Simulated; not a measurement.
**SrSn2Au2, relaxation**

The input file (plane waves):

```yaml
crystal:
  lattice:
    - [2.05046, 3.5515, 0.0]
    - [-2.05046, 3.5515, 0.0]
    - [0.0, -2.367667, 8.690233]
  atoms:
    - { symbol: Sr, position: [0.0, 0.0, 0.0] }
    - { symbol: Sn, position: [0.2086, 0.2086, 0.6258] }
    - { symbol: Sn, position: [0.7914, 0.7914, 0.3742] }
    - { symbol: Au, position: [0.40736, 0.40736, 0.22208] }
    - { symbol: Au, position: [0.59264, 0.59264, 0.77792] }
  symmetry: { tolerance: 0.0003 }
kpoints:
  mp_grid: { grid: [6, 6, 6], shift: [0, 0, 0] }
magnetization:
  spin_polarized: false
scf:
  occupations: { method: fermi_dirac, width: 0.0726 }
  lower_state_search: "off"
hamiltonian:
  pseudopotentials: { kind: paw }
  xc: pbe
basis:
  ecutwfc: 420
  fft_grid_basis: typed
relax:
  max_steps: 80
output:
  forces: true
  stress: true
  eigenvalues: true
  bader: true
  populations: true
  elf: true
  write_potential: true
  volumetric_format: npy
  dos:
    e_range: [-12, 8]
    de: 0.05
    projected: { site_lists: { Au: [Au], Sn: [Sn], Sr: [Sr] } }
checkpoint:
  read: saved_state
```

The command:

```bash
dft run input.yaml --threads 2 --pin off --max-ram 2560MiB --backend cpu --events-out ev --progress --plain --runs-dir out
```

Origin of the cell: a known structure type with other elements, at an estimated volume, so it need not be a known compound.

The saved state is a converged single point of the same cell.

Excerpt of the output:

```
Warning: output.stress: scf.convergence.dr2_threshold = 1e-7 eV (the SCF's general default) is looser than the 5e-10 eV advised for a printed stress (1e-10 eV for each atom of the cell: 5). W […]
Pseudopotentials: kind: paw
Pseudopotential: Sr, paw, valence charge 10, recommended cutoff 420 eV (normal), Sr.paw
Pseudopotential: Sn, paw, valence charge 14, recommended cutoff 420 eV (normal), Sn.paw
Pseudopotential: Au, paw, valence charge 19, recommended cutoff 420 eV (normal), Au.paw
Functional definition: PBE
  exchange = pbe_x(kappa = kappa, mu = beta*pi^2/3)
  correlation = pbe_c(beta = beta)
Crystal: 5 atoms, lattice volume = 126.568 Å³
Basis set: ecut = 420 eV, 2465 PW (Γ), exchange–correlation on 60×60×128 points (8 copies of the dense FFT grid, shifted against one another)
Bands: 46, of which v1, the nominal top of the filled ones, is band 38 counted from 1 (37 counted from 0)
[… 10 lines left out …]
Initial density: read from a saved state, or passed on in memory by an earlier SCF of this step, an earlier step, the calling program or the single point that the run made first
Functional: x = pbe(κ = 0.804, μ = 0.219515), c = pbe(β = 0.066725)
SCF iter   1: F=—  HF=-41892.540440 eV  Δρ=1.39e-3  dr2=1.13e-2
SCF iter   2: F=—  HF=-41892.539520 eV  Δρ=9.39e-4  dr2=5.33e-3
SCF iter   3: F=—  HF=-41892.538599 eV  Δρ=2.60e-4  dr2=2.07e-4
SCF iter   4: F=—  HF=-41892.538578 eV  Δρ=9.52e-5  dr2=1.66e-5
SCF iter   5: F=—  HF=-41892.538579 eV  Δρ=3.11e-5  dr2=1.67e-6
SCF iter   6: F=—  HF=-41892.538579 eV  Δρ=9.80e-6  dr2=2.01e-7
SCF iter   7: F=-41892.538579 eV  HF=-41892.538579 eV  Δρ=4.47e-6  dr2=4.50e-8
relax step   1: F+E_penalty+E_count = -41892.538579 eV  Δ(F+E_penalty+E_count) = +0.000e0 eV  max|allowed force component| = 9.067e-1 eV/Å  Δτ_max = 0.0000 Å  (7 SCF iters, accepted)
relax step   2: F+E_penalty+E_count = -41892.709593 eV  Δ(F+E_penalty+E_count) = -1.710e-1 eV  max|allowed force component| = 1.039e-1 eV/Å  Δτ_max = 0.1949 Å  (6 SCF iters, dr2 threshold 5.14e-5 eV, accepted)
relax step   3: F+E_penalty+E_count = -41892.711974 eV  Δ(F+E_penalty+E_count) = -2.381e-3 eV  max|allowed force component| = 1.679e-2 eV/Å  Δτ_max = 0.0161 Å  (5 SCF iters, dr2 threshold 6.74e-7 eV, accepted)
relax step   4: F+E_penalty+E_count = -41892.712042 eV  Δ(F+E_penalty+E_count) = -6.760e-5 eV  max|allowed force component| = 2.127e-3 eV/Å  Δτ_max = 0.0034 Å  (5 SCF iters, accepted)
SCF 4 converged in 5 iterations: F = -41892.712042 eV  dr2 = 3.79e-8
SCF converged after 5 iterations
Free energy (F): -41892.712042 eV
Harris-Foulkes:  -41892.712042 eV  (|F-HF|=2.32e-8)
Internal energy: -41892.656854 eV  (E = F + TS)
E sigma→0 (E₀):  -41892.684448 eV
Entropy (-TS):   -0.055188 eV (-11.038 meV/atom)
Fermi energy:    12.380367 eV
--- Per-component energies (eV) ---
  E_band       = -913.536174
  E_kinetic    = 1836.742373
  E_local      = -7561.562737  (includes V_loc(G=0)·N_el)
  E_nonlocal   = 281.795655
  E_hartree    = 3457.895040
  E_xc         = -1398.046622
  E_vxc        = -909.373258  (∫ρ·V_xc dr)
  E_paw        = -30381.313589  (= ΣΔE_a)
  E_vpaw       = -1476.939096  (= ΣTr[D̂ρ^β])
  E_aug_tail   = 0.002809  (compensation charges beyond the density's cutoff)
  E_ewald      = -8128.169782
  E_smearing   = -0.055188  (= −TS)
  Σ components = -41892.712042   (vs F -41892.712042, Δ=0.00e0)
--- Forces (eV/Å), atoms counted from 1 ---
  atom   1  Sr     0.000000     0.000000     0.000000
  atom   2  Sn     0.000000     0.000000    -0.000591
  atom   3  Sn     0.000000    -0.000000     0.000591
  atom   4  Au    -0.000000    -0.000000     0.002127
  atom   5  Au     0.000000     0.000000    -0.002127
  max |Σ_I F_I| component: 6.94e-18 eV/Å
--- Stress (GPa, compression-positive) ---
        8.318343      -0.000000       0.000000
       -0.000000       8.318343       0.000000
       -0.000000       0.000000       4.486548
  P = ⅓ Tr σ = 7.0411 GPa (70.411 kbar)
--- Relaxed structure (4 steps of the walk, 4 accepted, 0 SCFs on fresh bases) ---
  F+E_penalty+E_count = -41892.712042 eV   max|allowed force component| = 2.127e-3 eV/Å
  atoms:
    - { symbol: Sr, position: [0.0, 0.0, 0.0] }
    - { symbol: Sn, position: [0.201870, 0.201870, 0.605610] }
    - { symbol: Sn, position: [0.798130, 0.798130, 0.394390] }
    - { symbol: Au, position: [0.409540, 0.409540, 0.228619] }
    - { symbol: Au, position: [0.590460, 0.590460, 0.771381] }
--- Löwdin populations: 5 sites ---
  site symbol       q [e]
     0     Sr      8.7682
     1     Sn     14.2782
     2     Sn     14.2782
     3     Au     19.0335
     4     Au     19.0335
  spilling = 0.008004 (of n_electrons = 76.000000)
--- Bader charges: 5 sites ---
  site symbol  charge [e]  shift [e]
     0     Sr      1.3239     0.0000
     1     Sn      0.3623     0.0003
     2     Sn      0.3623     0.0003
     3     Au     -1.0242     0.0003
     4     Au     -1.0242     0.0003
  estimated error of the sums over rays = 3.5e-4 e
```

The starting structure.

Space group R-3m (No. 166); the run's cell has a = 4.101 Å, b = 4.101 Å, c = 9.007 Å, α = 103.16°, β = 103.16°, γ = 60.00°. Shortest distances: Au–Sn 2.71 Å, Au–Sr 3.05 Å, Sn–Sn 3.22 Å.

After:

Space group R-3m (No. 166); the run's cell has a = 4.101 Å, b = 4.101 Å, c = 9.007 Å, α = 103.16°, β = 103.16°, γ = 60.00°. Shortest distances: Au–Sn 2.77 Å, Sn–Sn 3.00 Å, Au–Sr 3.09 Å.

```
Free energy lowered by  : 34.7 meV/atom
Final pressure          : 7.04 GPa
Relaxation steps listed : 4
```

Caveats: no spin-orbit coupling, though heavy elements are present; the SCF threshold is looser than advised for a stress; the relaxation held the start's symmetry, so the end may be a saddle point.

Time: 41 s on 2 threads of Arm Neoverse V1 (shared host), peak memory 0.51 GiB, from a saved density.
